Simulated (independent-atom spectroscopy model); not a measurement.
Calculated for a thin film: kinematic factor at the mean atomic weight, Rutherford cross section in the laboratory frame with L'Ecuyer screening, area = atoms × cross section. Energy loss, isotope splitting and nuclear resonances are left out, resolution is ideal, and atoms about as light as the ion give no peak. Conditions: 2 MeV ⁴He ions, scattering angle 120°.

Q: Which composition gives this spectrum?

| energy (keV) | relative intensity |
| --- | --- |
| 269 | 7.8 |
| 927 | 62.5 |
| 1587 | 100.0 |

In this model the signal per atom, relative to the largest, is 0.00978 for the peak at 269, 0.104 for the peak at 927, 1.00 for the peak at 1587.

A. Li₇Cr₅O₁₂
B. Li₈CrO₆
C. Li₅Cr₂O₈
D. Li₂Cr₃O₆

A: B. Assignments: 269 Li, 927 O, 1587 Cr. Intensity over signal per atom gives Li 7.8/0.00978 ≈ 800, O 62.5/0.104 ≈ 600, Cr 100.0/1.00 ≈ 100, in the ratio 8 : 6 : 1.
